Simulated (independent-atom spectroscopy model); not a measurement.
# Microprobe k-ratios of Ba₂CoWO₆

Material: Ba₂CoWO₆, density 7.646 g/cm³ (from a cell in the Crystallography Open Database). k-ratios are calculated against notional pure-element standards by Monte Carlo with 8000 tracks; absorption is included, secondary fluorescence is not, and H to Be give no line. Absorption of lines under 1 keV comes from tables that are poor there, so their k-ratios are uncertain by tens of per cent; lines near an edge of the matrix are ill-defined too.

Input settings:

```yaml
task: "epma"
elements: ["Ba", "Co", "W", "O"]
counts: [2, 1, 1, 6]
density: 7.646   # g/cm^3
beam_energy: 20.0   # keV
take_off_angle: 52.5   # deg
```

Beam 20 keV at normal incidence, take-off angle 52.5°.

```
 line  mass share (%)  k-ratio  k / mass fraction  escaping fraction  mean depth (nm)
Ba Lα            44.8    0.402               0.90               0.89              330
Co Kα             9.6   0.0976               1.02               0.92              300
 W Lα            30.0    0.258               0.86               0.95              270
 O Kα            15.6   0.0903               0.58               0.26              400
```

Run: 0.99 s of CPU time on 1 thread of Intel(R) Xeon(R) Processor @ 2.60GHz (shared host), peak memory 0.87 GiB. The time includes the standards where they had not yet been cached.
